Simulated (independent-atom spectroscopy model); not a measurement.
## Electron backscattering and penetration of HfCdO₃

Material: HfCdO₃, density 9.1 g/cm³ (from a DFT-relaxed cell). Monte Carlo simulation with 6000 electron tracks, free-atom Dirac elastic cross sections and the Joy-Luo stopping power; no straggling, secondaries or channelling.

Input settings:

```yaml
task: "sem"
elements: ["Hf", "Cd", "O"]
counts: [1, 1, 3]
density: 9.1   # g/cm^3
beam_energy: [3, 10, 25]   # keV
tilt: 0   # deg
```

Beam tilt 0° from the normal.

```tsv
beam (keV)	backscatter coefficient	mean exit energy / beam energy	depth holding 99 % of tracks (nm)	median deposition depth (nm)	radius holding 90 % of exits (nm)
3	0.36	0.72	61	18	27
10	0.38	0.73	360	100	180
25	0.39	0.74	1500	450	790
```

Run: 0.93 s of CPU time on 1 thread of Intel(R) Xeon(R) Processor @ 2.60GHz (shared host), peak memory 0.87 GiB.
